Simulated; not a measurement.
K$_{2}$O (anti-fluorite, Fm-3m) at seven volumes, the unnamed program at the HSE06 level (PAW), scaled uniformly. One row is withheld.

```
V (Å³/atom)  P (GPa)  gap on the k-mesh (eV)
-----------  -------  ----------------------
19.838          3.62                    3.48
20.492          2.21                    3.35
21.146          1.02                    3.22
21.800          0.01                    3.09
22.454         -0.86                    2.98
23.108             ?                       ?
23.762         -2.21                    2.77
```

Task: Fit the shown pressures and predict the withheld one.

Result: P = (3/2)B₀(x^(7/2) − x^(5/2))[1 + (3/4)(B′ − 4)(x − 1)] with x = (V₀/V)^(2/3). Least squares on the six rows gives V₀ = 21.804 Å³/atom, B₀ = 31.1 GPa, B′ = 4.41. At V = 23.108, x = 0.9620 and P = -1.59 GPa. The run itself gave -1.59 GPa.

Task: Do the same for the gap.

Result: A parabola in y = ln(V/V₀) gives E_g = 3.09 + (-3.9)y + (2)y² eV; at y = 0.0581 that is 2.87 eV. The run gave 2.87 eV.

Symmetry was held in the HSE06 relaxation.

Potentials: the later of the program's two PAW sets.
